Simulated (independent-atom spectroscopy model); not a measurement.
Calculated: specular X-ray reflectivity by Parratt recursion with Névot-Croce roughness and Henke factors; no beam divergence or background; θ is the grazing angle of incidence, not 2θ. Photon energy 17479.3 eV (λ = 0.7093 Å).

Q: A film of Fe lies on GaAs (density 5.32 g/cm³, roughness 0.64 nm). What thickness, density and surface roughness give this curve?

(θ (°), log₁₀ R): (0.100, -0.02), (0.150, -0.15), (0.200, -0.80), (0.250, -1.79), (0.300, -2.49), (0.350, -2.45), (0.400, -2.75), (0.450, -3.42), (0.500, -3.99), (0.550, -3.83), (0.600, -3.97), (0.650, -4.49), (0.700, -5.43), (0.750, -5.25), (0.800, -5.17), (0.850, -5.53), (0.900, -6.43), (0.950, -7.09), (1.000, -6.53), (1.050, -6.67), (1.100, -7.28)

A: The curve was made with thickness 8.86 nm, density 6.91 g/cm³ and roughness 0.8 nm. In a fit the fringe spacing fixes the thickness, the fringe contrast, and the critical angle where the film's is the higher one, the density, and the decay at high angle the roughness. Three successive clear minima on this grid, from 0.5° to 0.95°, give λ/(2Δsin θ) ≈ 9.0 nm without a refraction correction.
